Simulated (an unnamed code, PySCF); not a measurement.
**Data sheet of CHNO (SMILES N=C=O)**

**Molecular properties.** Dipole moment: 2.09 D (B3LYP/def2-TZVPD, PySCF) [1]. Dipole moment: 2.10 D (CAM-B3LYP/def2-TZVPD, PySCF) [2]. Dipole moment: 1.99 D (PBE/def2-TZVPD, PySCF) [2]. Dipole moment: 2.01 D (PBE/def2-TZVPD, PySCF) [1]. Highest occupied level: -8.64 eV (B3LYP/def2-TZVPD, PySCF) [1]. Highest occupied level: -10.31 eV (CAM-B3LYP/def2-TZVPD, PySCF) [2]. Highest occupied level: -7.43 eV (PBE/def2-TZVPD, PySCF) [1]. Highest occupied level: -7.43 eV (PBE/def2-TZVPD, PySCF) [2]. Mean static polarisability: 22.8 bohr³ (B3LYP/def2-TZVPD, PySCF) [1]. Mean static polarisability: 22.8 bohr³ (CAM-B3LYP/def2-TZVPD, PySCF) [2]. Mean static polarisability: 23.3 bohr³ (PBE/def2-TZVPD, PySCF) [1]. Mean static polarisability: 23.3 bohr³ (PBE/def2-TZVPD, PySCF) [2]. Orbital gap: 8.26 eV (B3LYP/def2-TZVPD, PySCF) [1]. Orbital gap: 10.74 eV (CAM-B3LYP/def2-TZVPD, PySCF) [2]. Orbital gap: 6.42 eV (PBE/def2-TZVPD, PySCF) [2]. Orbital gap: 6.46 eV (PBE/def2-TZVPD, PySCF) [1]. Atomisation energy: 434.2 kcal/mol (CCSD(T)/CBS(cc-pVQZ,cc-pV5Z) + [CCSDT(Q) - CCSD(T)]/cc-pVTZ + [CCSDTQ - CCSDT(Q)]/cc-pVDZ + core + X2C, the unnamed code) [3]. Atomisation energy De: 432.3 kcal/mol (CCSD(T)/CBS(cc-pVTZ,cc-pVQZ), the unnamed code) [4].

[1] gas phase, geometry PBE0-D3(BJ)/def2-TZVP. [2] gas phase, geometry ωB97X-D3(BJ)/def2-TZVP. [3] electronic, to ground-state atoms. No spin-orbit coupling. [4] geometry B3LYP-D3(BJ)/def2-TZVP (unnamed code). Frozen core, no spin-orbit coupling.

Levels differ between rows, so values are not all on one footing.
